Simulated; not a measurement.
ZrN:
```yaml
crystal:
  lattice:
    - [0.00000, 2.29317, 2.29317]
    - [2.29317, 0.00000, 2.29317]
    - [2.29317, 2.29317, 0.00000]
  atoms:
    - { symbol: Zr, position: [0.50000, 0.50000, 0.50000] }
    - { symbol: N, position: [0.00000, 0.00000, 0.00000] }
```

Relaxed with r²SCAN.

### Question
Give the Bader charges and basin volumes of the independent atoms, plane-wave PAW r²SCAN.

### Answer


```csv
atom,Bader charge (e),Bader volume (Å³)
Zr1,+1.98,11.5
N2,-1.98,12.6
```

Space group Fm-3m (rock salt). The cell was relaxed with r²SCAN under the symmetry of its start. No spin polarisation was allowed.

Potentials: the earlier of the program's two PAW sets. The files were generated under PBE; for other functionals the program regenerates the frozen cores, and for LDA and PBEsol the local potential too.
